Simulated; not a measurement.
Relaxed Sr(GaH)$_{2}$ (space group P-3m1):

```yaml
crystal:
  lattice:
    - [4.35174, 0.00000, 0.00000]
    - [-2.17587, 3.76872, 0.00000]
    - [0.00000, 0.00000, 4.57473]
  atoms:
    - { symbol: Sr, position: [0.00000, 0.00000, 0.00000] }
    - { symbol: Ga, position: [0.33333, 0.66667, 0.46554] }
    - { symbol: Ga, position: [0.66667, 0.33333, 0.53446] }
    - { symbol: H, position: [0.33333, 0.66667, 0.09533] }
    - { symbol: H, position: [0.66667, 0.33333, 0.90467] }
```

Scan: atom 1 (Sr, nearest neighbour H at 2.550 Å; its periodic images, 4.4 Å or more away, move with it) is displaced along Cartesian [111], direction (0.577, 0.577, 0.577) in Cartesian axes, by s. The other atoms stay.

Calculation: PBEsol (plane waves to 420 eV, PAW, scalar-relativistic). k mesh 7×7×6 (Γ-centred), Fermi-Dirac smearing 0.05 eV. The energy includes the smearing's −TS. With partly filled bands, energies and forces of such displacements shift with the k mesh and the smearing. Sr(GaH)2 was relaxed with its symmetry unable to fall. The zero of ΔE is the undisplaced structure. The last digit holds for this mesh only.

```csv
s (Å),ΔE (meV/cell)
-0.770,1280.8
-0.616,752.8
-0.462,393.4
-0.308,withheld
-0.154,40.0
0.000,0.0
0.154,40.0
0.308,withheld
0.462,393.4
0.616,752.8
0.770,1280.8
```

Problem. Fit an even polynomial form (powers 2, 4, 6) to the given rows and predict ΔE at s = -0.308.

Solution. Least squares on the 9 given rows: ΔE = (1659)·s² + (875.9)·s⁴ + (-50.70)·s⁶, in meV/cell with s in Å; root-mean-square residual 0.12 meV/cell. At -0.308 the fit gives 165.2 meV/cell; the calculation gives 165.3 meV/cell, so the interpolation is off by -0.1 (-0.1 %). The quadratic term alone would give 157.4 meV/cell.

(A displaced cell: forces are minus the slopes of the energy, force constants its curvatures, and phonons follow from these.)
